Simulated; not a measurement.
Relaxed-ion elastic tensor of GdHSe in space group P-6m2 (No. 187; Gd on 1a, H on 1c, Se on 1f) in GPa (Voigt order), plane-wave PAW r²SCAN; density 7.63 g/cm³, 17.20 Å³ per atom.

```
 173  48.8  34.4   0.0   0.0   0.0
48.8   173  34.4   0.0   0.0   0.0
34.4  34.4   182   0.0   0.0   0.0
 0.0   0.0   0.0  62.0   0.0   0.0
 0.0   0.0   0.0   0.0  62.0   0.0
 0.0   0.0   0.0   0.0   0.0  62.0
```

Q: Is the crystal mechanically stable?

A: Yes: the smallest eigenvalue of C is 62.0 GPa.

Q: Work out the Voigt, Reuss and Hill averages.

A: K_V = 84.7, K_R = 84.7, K_H = 84.7; G_V = 64.5, G_R = 64.2, G_H = 64.4 GPa.

Q: Give Young's modulus, Poisson's ratio, Pugh's ratio and the universal anisotropy index.

A: E = 9KG/(3K + G) = 154 GPa; ν = 0.20; K/G = 1.32 (brittle by the Pugh limit of 1.75); A_U = 5G_V/G_R + K_V/K_R − 6 = 0.03.

Q: Estimate the sound speeds and the Debye temperature.

A: v_l = √((K + 4G/3)/ρ) = 4730 m/s, v_t = √(G/ρ) = 2900 m/s, mean 3200 m/s; Θ = (h/k)(3n/4πV)^(1/3) v_m = 370 K.

The first step of the workflow began from a Materials Project structure, measured or hypothetical; the Crystallography Open Database copy checked does not list it. Whether it is the stable phase at ambient conditions was not checked. Symmetry was held in the r²SCAN relaxation; whether a distortion lowers the energy is not shown. Spin order of the final state: ferromagnetic, which is not the lowest order found: of 4 collinear orders compared on coarse meshes, the three antiferromagnetic ones came out slightly lower in energy. The elastic constants are those of the ferromagnetic state. The 4f shell is in the valence, and the state reached may lie above the lowest one. Other orbital occupations within this spin state were not tried. No Hubbard U is applied. Spin–orbit coupling is left out wherever it is not named.

Potentials: the later of the program's two PAW sets.
